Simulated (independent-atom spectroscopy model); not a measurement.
**X-ray reflectivity of BaTiO₃ / InP / AlAs / Al₂O₃**

Calculated: specular X-ray reflectivity by Parratt recursion with Névot-Croce roughness and Henke factors; no beam divergence or background; θ is the grazing angle of incidence, not 2θ. Photon energy 10000 eV; layers from the top.

| layer | density (g/cm³) | thickness (nm) | roughness of its top (nm) |
| --- | --- | --- | --- |
| BaTiO₃ | 5.33 | 1.97 | 0.48 |
| InP | 4.11 | 1.75 | 0.58 |
| AlAs | 3.75 | 7.41 | 0.46 |
| Al₂O₃ | 3.95 | substrate | 0.67 |

```tsv
θ (°)	log₁₀ R
0.1	-0.03
0.15	-0.04
0.2	-0.08
0.25	-1.38
0.3	-1.39
0.35	-1.54
0.4	-1.80
0.45	-2.12
0.5	-2.38
0.55	-2.50
0.6	-2.56
0.65	-2.67
0.7	-2.84
0.75	-3.06
0.8	-3.28
0.85	-3.42
0.9	-3.49
0.95	-3.57
1	-3.70
1.05	-3.89
1.1	-4.08
1.15	-4.21
1.2	-4.28
1.25	-4.33
1.3	-4.42
1.35	-4.57
1.4	-4.74
1.45	-4.88
1.5	-4.98
1.55	-5.05
1.6	-5.16
1.65	-5.31
1.7	-5.49
1.75	-5.67
1.8	-5.80
1.85	-5.89
1.9	-5.98
1.95	-6.09
2	-6.21
2.05	-6.31
2.1	-6.37
2.15	-6.41
2.2	-6.46
2.25	-6.52
2.3	-6.61
2.35	-6.71
2.4	-6.81
2.45	-6.90
2.5	-7.00
2.55	-7.11
2.6	-7.25
2.65	-7.39
2.7	-7.54
2.75	-7.68
2.8	-7.82
2.85	-7.96
2.9	-8.10
2.95	-8.23
3	-8.36
3.05	-8.47
```

The reflectivity stays below one half from 0.25° on. Away from its ends the grid shows no minima deeper than 0.02 in log₁₀ R, and log₁₀ R is -8.5 at 3.05°.
